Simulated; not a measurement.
The relaxed structure here is a generated cell of GaSb: the first start was made by placing the elements on the sites of a structure type, and the end was not matched to a known phase here, so it may be hypothetical. Known forms of GaSb include space group No. 216.

A relaxed structure of GaSb. Space group P6₃/mmc (No. 194), NiAs type. Calculation: PBE (plane waves to 420 eV, PAW, scalar-relativistic).

Space group P6₃/mmc (No. 194); a = b = 4.186 Å, c = 6.752 Å, α = β = 90.00°, γ = 120.00°

| atom | site | symmetry | x | y | z |
|---|---|---|---|---|---|
| Ga | 2d | -6m2 | 0.6667 | 0.3333 | 0.2500 |
| Sb | 2a | -3m. | 0.0000 | 0.0000 | 0.0000 |

```json
{
  "volume_per_atom": "25.61 Å³",
  "band_gap": "no gap (metallic)",
  "Density of states at the Fermi level": "about 0.51 states/eV/atom (0.05 eV Fermi–Dirac broadening, 13×13×7 k-mesh)",
  "shortest_distances": "Ga–Sb 2.95 Å; Sb–Sb 3.38 Å",
  "k-mesh": "13×13×7"
}
```

Band energies at high-symmetry points (eV from the Fermi level; labels of this space group; no spin-orbit coupling), from −5 eV up to 2.6 eV:

| point | energies |
|---|---|
| Γ | -1.29 -0.82 -0.82 0.83 1.35 1.35 1.59 1.99 1.99 |
| M | -4.68 -4.53 -3.54 -2.46 0.34 1.15 1.98 2.18 2.18 |
| K | -4.36 -2.60 -2.60 -1.78 -1.78 |
| A | -4.19 -4.19 -0.09 -0.09 -0.09 -0.09 0.70 0.70 |
| L | -1.79 -1.79 -1.57 -1.57 -0.81 -0.81 |
| H | -4.00 -4.00 -1.31 -1.31 1.53 1.53 1.79 1.79 |

No spin polarisation in the result.

The run could not lose the symmetry of its start: the end is stationary, and may be a saddle point rather than a minimum.
